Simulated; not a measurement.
Problem. Each is relaxed and computed with PBE in a plane-wave PAW code. Which is the only one with a gap?
A) CoSi, P2_13 (Co on 4a, Si on 4a)
B) SiNi, Pnma (Si on 4c, Ni on 4c)
C) SiC, 6H polytype
D) CoSi2, fluorite or antifluorite type

Solution. C, SiC, 6H polytype. SiC: gap 2.02 eV (indirect); CoSi: metal; SiNi: metal; CoSi2: metal. All cells were relaxed under the symmetry of their starts (and spin orders); stability against distortions was not tested throughout. Rows with no word on spin ran without spin polarisation.

Potentials: the earlier of the program's two PAW sets.
